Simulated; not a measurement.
MgGa2O4 (spinel, Fd-3m), the unnamed program at the PBEsol level (PAW): ε∞ = 3.74, cell volume 146.07 Å³. Infrared-active transverse modes:

```json
[
 {"ω_TO (cm⁻¹)": "215.3", "oscillator strength S_xx (e²/amu)": "0.002250"},
 {"ω_TO (cm⁻¹)": "367.0", "oscillator strength S_xx (e²/amu)": "2.187"},
 {"ω_TO (cm⁻¹)": "393.2", "oscillator strength S_xx (e²/amu)": "0.1959"},
 {"ω_TO (cm⁻¹)": "570.2", "oscillator strength S_xx (e²/amu)": "0.5557"}
]
```

Q: Compute the static dielectric constant.

A: Each mode adds (4.921e7/V) S/ω²: 0.02, 5.47, 0.43, 0.58. So ε0 = 10.2.

The cell was relaxed with PBEsol under the symmetry of its start; of distortions, only those at the zone centre were tested. Spin–orbit coupling is left out wherever it is not named.

Potentials: the later of the program's two PAW sets.
